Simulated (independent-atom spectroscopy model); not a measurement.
## HgPt: ion backscattering

Material: HgPt, density 19.462 g/cm³ (from a cell in the Crystallography Open Database). Calculated for a thin film: kinematic factor at the mean atomic weight, Rutherford cross section in the laboratory frame with L'Ecuyer screening, area = atoms × cross section. Energy loss, isotope splitting and nuclear resonances are left out, resolution is ideal, and atoms about as light as the ion give no peak.

Conditions: 0.2 MeV ¹H ions, scattering angle 120°.

| energy (keV) | assignment | relative intensity | kinematic factor | cross section (b/sr) |
| --- | --- | --- | --- | --- |
| 196.9 | Pt | 95.4 | 0.9846 | 322 |
| 197.0 | Hg | 100.0 | 0.9850 | 337 |

Q: How do the shares of the listed intensity compare with the atomic fractions?

A: Hg: 51.2 % of the intensity, 50.0 % of the atoms; Pt: 48.8 % of the intensity, 50.0 % of the atoms. The Rutherford cross section grows roughly as Z².
